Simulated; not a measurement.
Li (9R (Sm type)), relaxed and computed with several functionals (plane waves, PAW).

| functional | a (Å) | c (Å) | V (Å³/atom) |
|---|---|---|---|
| r²SCAN | 3.095 | 22.771 | 20.99 |
| PBEsol | 3.056 | 22.497 | 20.21 |
| LDA | 2.993 | 21.984 | 18.95 |
| r²SCAN+D4 | 3.091 | 22.740 | 20.91 |

Not the usual ambient phase: Li, 9R (Sm type). All cells were relaxed under the symmetry of their starts (and spin orders); stability against distortions was not tested throughout.

Potentials: the later of the program's two PAW sets.

The program is a plane-wave DFT code.
